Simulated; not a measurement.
GaN:
```xyz
4
Lattice="3.1829 0.0000 0.0000 -1.5914 2.7564 0.0000 0.0000 0.0000 5.1854" Properties=species:S:1:pos:R:3 pbc="T T T"
Ga     1.5914     0.9188     2.5885
Ga     0.0000     1.8376     5.1812
N      1.5914     0.9188     4.5415
N      0.0000     1.8376     1.9488
```

Tensor components refer to the Cartesian frame of this cell.

Give the high-frequency dielectric tensor and the Born effective charge tensors of the independent atoms from DFPT, DFT-PBEsol with PAW potentials.


ε∞:
```
5.83  0.00  0.00
0.00  5.83  0.00
0.00  0.00  6.02
```
Z* of atom 1 (Ga), rows: field, columns: displacement, in e:
```
2.61  0.00  0.00
0.00  2.61  0.00
0.00  0.00  2.75
```
Z* of atom 3 (N), rows: field, columns: displacement, in e:
```
-2.61   0.00   0.00
 0.00  -2.61   0.00
 0.00   0.00  -2.75
```

Space group P6_3mc (wurtzite). The PBEsol relaxation kept the symmetry of its start. Scalar-relativistic: spin–orbit coupling is off unless named, which matters more the heavier the elements.

Potentials: the earlier of the program's two PAW sets. The files were generated under PBE; for other functionals the program regenerates the frozen cores, and for LDA and PBEsol the local potential too.
